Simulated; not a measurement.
Values for one crystal, relaxed and computed with PBEsol in a plane-wave PAW code; other levels are named.

```yaml
volume_per_atom: 11.77 Å³
electronic_character: metallic (no gap)
Gap with spin–orbit coupling: none (metallic)
highest_zone_centre_frequency: 764 cm⁻¹
zone_centre_stability: no imaginary mode at Γ
Bulk modulus (Birch–Murnaghan fit): 250 GPa
Formation energy from the elements (no fitted shifts): -0.67 eV/atom
```

Q: Which of these materials gives this?
A) Ta2SiB2, P-6m2 (Ta on 2h, Si on 1a, B on 1b, B on 1f)
B) SiSn, CsCl type
C) SiRh, Pnma (Si on 4c, Rh on 4c)
D) TiB2, MoSi2 or CaC2 type

A: A, Ta2SiB2, P-6m2 (Ta on 2h, Si on 1a, B on 1b, B on 1f)

The start of the workflow was typed in or built on a structure type; neither database checked (COD, Materials Project) lists it. Its standing as an ambient phase is unchecked. The PBEsol relaxation kept the symmetry of its start. No spin polarisation was allowed. As this level gives no gap, phonon frequencies hold no LO–TO term and depend on the k-mesh and smearing (Fermi–Dirac, 0.1 eV here). The references are the lowest solids computed at this level, not always the standard phases. Spin–orbit coupling is left out wherever it is not named.

Potentials: the earlier of the program's two PAW sets. The files were generated under PBE; for other functionals the program regenerates the frozen cores, and for LDA and PBEsol the local potential too.
